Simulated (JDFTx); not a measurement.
An input for JDFTx (a modified build) (CuSn(0001), CANDLE, water, 1 M NaCl; bohr, hartree) and the course of its log:

```
lattice \
  7.8187984568 -3.9093992284 0.0000000000 \
  0.0000000000 6.7712781015 0.0000000000 \
  0.0000000000 0.0000000000 44.4085639287
coords-type Lattice
ion Cu -0.0000000000 0.0000000000 -0.1565171877 0
ion Cu -0.0000000000 0.0000000000 -0.0534334040 0
ion Cu -0.0000000000 0.0000000000 0.0534334040 0
ion Cu -0.0000000000 0.0000000000 0.1565171877 0
ion Sn 0.3333333333 0.6666666667 -0.1068668090 0
ion Sn 0.6666666666 0.3333333334 0.0000000000 0
ion Sn 0.3333333333 0.6666666667 0.1068668090 0
ion-species pseudo/cu_pbe_v1.2.upf
ion-species pseudo/sn_pbe_v1.4.upf
elec-cutoff 20 100
elec-ex-corr gga-PBE
coulomb-interaction Slab 001
coulomb-truncation-embed 0 0 0
kpoint-folding 6 6 1
elec-smearing Fermi 0.01
elec-n-bands 74
target-mu -0.126418
electronic-scf nIterations 100 energyDiffThreshold 1e-07
fluid LinearPCM
pcm-variant CANDLE
fluid-solvent H2O
fluid-cation Na+ 1
fluid-anion Cl- 1
fluid-minimize nIterations 400 knormThreshold 1e-12
wavefunction read f0.wfns
elec-initial-eigenvals f0.eigenvals
elec-initial-fillings read f0.fillings
fluid-initial-state f0.fluidState
dump-name f0_u1.$VAR
dump End State Ecomponents EigStats BandEigs Forces ElecDensity IonicPositions Fillings Kpoints Dtot FluidDebug BoundCharge FluidDensity
```

```
[one cycle in 5 is shown, and the last three; fluid-solver lines are left out]
	FillingsUpdate:  mu: -0.126418000  nElectrons: 118.816965
SCF: Cycle:  0   G: -1002.114020067138426   dG: +7.218e-02   |Residual|: 4.488e-02   |deigs|: 2.086e-06
	FillingsUpdate:  mu: -0.126418000  nElectrons: 118.166698
SCF: Cycle:  5   G: -1002.185549484477519   dG: -7.577e-04   |Residual|: 5.126e-03   |deigs|: 5.817e-04
	FillingsUpdate:  mu: -0.126418000  nElectrons: 118.258552
SCF: Cycle: 10   G: -1002.183514953415511   dG: +1.430e-03   |Residual|: 1.037e-02   |deigs|: 1.054e-03
	FillingsUpdate:  mu: -0.126418000  nElectrons: 118.685546
SCF: Cycle: 15   G: -1002.139693294728886   dG: -3.933e-02   |Residual|: 3.371e-02   |deigs|: 2.691e-03
	FillingsUpdate:  mu: -0.126418000  nElectrons: 118.725263
SCF: Cycle: 20   G: -1002.134314986686149   dG: -1.461e-01   |Residual|: 3.560e-02   |deigs|: 7.382e-03
	FillingsUpdate:  mu: -0.126418000  nElectrons: 118.649831
SCF: Cycle: 25   G: -1002.156019162021607   dG: +1.203e-03   |Residual|: 2.768e-02   |deigs|: 1.307e-04
	FillingsUpdate:  mu: -0.126418000  nElectrons: 118.715314
SCF: Cycle: 30   G: -1002.153463966356753   dG: -2.798e-02   |Residual|: 2.850e-02   |deigs|: 2.361e-03
	FillingsUpdate:  mu: -0.126418000  nElectrons: 118.940165
SCF: Cycle: 35   G: -1002.129775545099051   dG: +1.081e-02   |Residual|: 3.568e-02   |deigs|: 1.028e-03
	FillingsUpdate:  mu: -0.126418000  nElectrons: 118.663706
SCF: Cycle: 40   G: -1002.141919805977864   dG: +1.212e-02   |Residual|: 3.346e-02   |deigs|: 1.681e-03
	FillingsUpdate:  mu: -0.126418000  nElectrons: 118.304830
SCF: Cycle: 45   G: -1002.186662309409030   dG: -6.733e-03   |Residual|: 2.300e-02   |deigs|: 4.224e-03
	FillingsUpdate:  mu: -0.126418000  nElectrons: 118.528378
SCF: Cycle: 50   G: -1002.162698709467918   dG: +1.443e-03   |Residual|: 2.644e-02   |deigs|: 1.410e-03
	FillingsUpdate:  mu: -0.126418000  nElectrons: 118.661330
SCF: Cycle: 55   G: -1002.174827322887836   dG: +2.510e-03   |Residual|: 1.694e-02   |deigs|: 4.072e-04
	FillingsUpdate:  mu: -0.126418000  nElectrons: 118.461932
SCF: Cycle: 60   G: -1002.175141017162673   dG: -3.155e-02   |Residual|: 2.028e-02   |deigs|: 4.579e-03
	FillingsUpdate:  mu: -0.126418000  nElectrons: 118.485503
SCF: Cycle: 65   G: -1002.175827083830313   dG: +7.436e-04   |Residual|: 1.791e-02   |deigs|: 2.394e-04
	FillingsUpdate:  mu: -0.126418000  nElectrons: 118.950380
SCF: Cycle: 70   G: -1002.129652638191942   dG: +3.082e-02   |Residual|: 3.531e-02   |deigs|: 3.128e-03
	FillingsUpdate:  mu: -0.126418000  nElectrons: 118.690203
SCF: Cycle: 75   G: -1002.171903105447313   dG: -3.656e-03   |Residual|: 1.833e-02   |deigs|: 5.090e-04
	FillingsUpdate:  mu: -0.126418000  nElectrons: 118.473594
SCF: Cycle: 80   G: -1002.173662821052289   dG: +3.902e-03   |Residual|: 1.902e-02   |deigs|: 5.589e-04
	FillingsUpdate:  mu: -0.126418000  nElectrons: 118.527389
SCF: Cycle: 85   G: -1002.162915773563896   dG: +1.435e-02   |Residual|: 2.614e-02   |deigs|: 1.990e-03
	FillingsUpdate:  mu: -0.126418000  nElectrons: 118.795756
SCF: Cycle: 90   G: -1002.158692089078500   dG: -1.494e-02   |Residual|: 2.400e-02   |deigs|: 1.564e-03
	FillingsUpdate:  mu: -0.126418000  nElectrons: 118.633648
SCF: Cycle: 95   G: -1002.167150208357839   dG: -2.873e-02   |Residual|: 2.364e-02   |deigs|: 2.992e-03
	FillingsUpdate:  mu: -0.126418000  nElectrons: 118.534983
SCF: Cycle: 97   G: -1002.175255172055472   dG: +1.783e-03   |Residual|: 1.922e-02   |deigs|: 3.840e-04
	FillingsUpdate:  mu: -0.126418000  nElectrons: 118.678258
SCF: Cycle: 98   G: -1002.166868609779613   dG: +8.387e-03   |Residual|: 2.385e-02   |deigs|: 1.482e-03
	FillingsUpdate:  mu: -0.126418000  nElectrons: 118.721588
SCF: Cycle: 99   G: -1002.163782570700278   dG: +3.086e-03   |Residual|: 2.516e-02   |deigs|: 4.406e-04
SCF: None of the convergence criteria satisfied after 100 iterations.
IonicMinimize: Iter:   0  G: -1002.163782570700278  |grad|_K:  0.000e+00
IonicMinimize: Converged (|grad|_K<1.000000e-04).
```

This run gave no converged result. The electronic loop ended without meeting its threshold, so the last energy, electron count and forces aren't results.
